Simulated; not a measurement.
Relaxed Sc3InN (anti-perovskite):

```xyz
5
Lattice="4.4159 0.0000 0.0000 0.0000 4.4159 0.0000 0.0000 0.0000 4.4159" Properties=species:S:1:pos:R:3 pbc="T T T"
Sc     2.2080     2.2080     0.0000
Sc     0.0000     2.2080     2.2080
Sc     2.2080     0.0000     2.2080
In     0.0000     0.0000     0.0000
N      2.2080     2.2080     2.2080
```

In each cell atom 5 (N, nearest neighbour Sc at 2.208 Å; its periodic images, 4.4 Å or more away, move with it) moves by s·(-1.000, 0.000, 0.000) (towards the nearest neighbour), the rest being held.

These are PBEsol (plane waves to 420 eV, PAW, scalar-relativistic) values and carry that method's errors. k mesh 9×9×9 (Γ-centred), Fermi-Dirac smearing 0.05 eV. Energies are smeared free energies. Left out: 2 of 11 points, with atoms too close for the PAW data. With partly filled bands, energies and forces of such displacements shift with the k mesh and the smearing. Sc3InN is run without spin polarisation. Sc3InN was relaxed with its symmetry unable to fall. ΔE is measured from the undisplaced structure. The last digit holds for this mesh only.

```tsv
s (Å)	ΔE (meV/cell)
-0.352	762.8
-0.264	404.8
-0.176	172.6
-0.088	42.1
0.000	0.0
0.088	42.1
0.176	172.6
0.264	404.8
0.352	762.8
```

**Question.** What force constant k = d²E/ds² at s = 0 does the table give?

**Answer.** 11 eV/Å². It is the second difference of the nearest points, corrected with the next pair.

**Question.** With k = 10.77 eV/Å² from the forces, is the well harmonic out to s = 0.352 Å?

**Answer.** ½ks² = 668 meV/cell against the computed 763 meV/cell, so the well is stiffer than harmonic there.

(A displaced cell: forces are minus the slopes of the energy, force constants its curvatures, and phonons follow from these.)
